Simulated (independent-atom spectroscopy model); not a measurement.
Simulated ion backscattering from a thin film (Rutherford cross sections with L'Ecuyer screening, mean atomic weights, no energy loss or resonances); ideal resolution, and atoms about as light as the ion give no peak. Conditions: 1.5 MeV ⁴He ions, scattering angle 160°.

Problem. Which composition gives this spectrum?

| energy (keV) | relative intensity |
| --- | --- |
| 331 | 0.79 |
| 1371 | 100.0 |

In this model the signal per atom, relative to the largest, is 0.00394 for the peak at 331, 1.00 for the peak at 1371.

A. YbB₁₂
B. YbB₂
C. YbB₄
D. YbB₆

Solution. B. Assignments: 331 B, 1371 Yb. Intensity over signal per atom gives B 0.79/0.00394 ≈ 200, Yb 100.0/1.00 ≈ 100, in the ratio 2 : 1.
